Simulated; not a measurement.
Sb (A7 type, space group R-3m)

```
Sb
1.0
    2.13432     1.23225     3.57233
   -2.13432     1.23225     3.57233
    0.00000    -2.46450     3.57233
Sb
2
Direct
  0.23892   0.23892   0.23892
  0.76108   0.76108   0.76108
```

In this cell atom 2 (Sb, nearest neighbour Sb at 2.911 Å; its periodic images, 4.3 Å or more away, move with it) is moved by u·(1.000, 0.000, 0.000) + v·(0.000, 0.000, 1.000); the rest is frozen.

Method: PBEsol-D3(BJ) (plane waves to 420 eV, PAW, scalar-relativistic). k mesh 11×11×11 (Γ-centred), Fermi-Dirac smearing 0.05 eV. Points where atoms come too close for the PAW data are left out (x in tables, blank in figures). With partly filled bands, energies and forces of such displacements shift with the k mesh and the smearing. Fu and Fv are the components of the force on the atom. Sb was relaxed with its symmetry unable to fall. Spin-orbit coupling is left out, though Sb is heavy. The PAW data are the program's earlier set. The last digit holds for this mesh only.

Changes of Fv (eV/Å) from the point u = 0.000 Å, v = 0.000 Å when one coordinate moves alone (two changes are said to add if the coupling is within 5 % of the smaller one, nearly so within 20 %):

```json
[
 {"point": "u = 0.000 Å, v = -0.960 Å", "change": "2.830"},
 {"point": "u = 0.000 Å, v = -0.640 Å", "change": "0.837"},
 {"point": "u = 0.000 Å, v = -0.320 Å", "change": "-0.206"},
 {"point": "u = -0.960 Å, v = 0.000 Å", "change": "-3.846"},
 {"point": "u = -0.640 Å, v = 0.000 Å", "change": "-1.990"},
 {"point": "u = -0.320 Å, v = 0.000 Å", "change": "-0.708"},
 {"point": "u = 0.320 Å, v = 0.000 Å", "change": "-0.708"},
 {"point": "u = 0.640 Å, v = 0.000 Å", "change": "-1.990"},
 {"point": "u = 0.960 Å, v = 0.000 Å", "change": "-3.846"},
 {"point": "u = 0.000 Å, v = 0.320 Å", "change": "-1.846"},
 {"point": "u = 0.000 Å, v = 0.640 Å", "change": "-3.479"},
 {"point": "u = 0.000 Å, v = 0.960 Å", "change": "-3.252"}
]
```

Problem. What is the change at u = -0.640 Å, v = -0.640 Å, where both move, and how far is it from the sum?

Solution. The sum of the single changes is -1.990 + (0.837) = -1.153; the calculation gives 3.530, so the coupling contributes 4.683 (over 20 % of the smaller single change, not additive).

Problem. Do the two effects add at u = 0.960 Å, v = 0.320 Å? Give the computed change.

Solution. The sum of the single changes is -3.846 + (-1.846) = -5.692; the calculation gives -9.680, so the coupling contributes -3.988 (over 20 % of the smaller single change, not additive).

Problem. Do the two effects add at u = 0.960 Å, v = -0.640 Å? Give the computed change.

Solution. The sum of the single changes is -3.846 + (0.837) = -3.009; the calculation gives 6.731, so the coupling contributes 9.740 (over 20 % of the smaller single change, not additive).

(For displaced atoms, the force is minus the slope of the energy, and its curvature is a force constant, which sets phonon frequencies.)
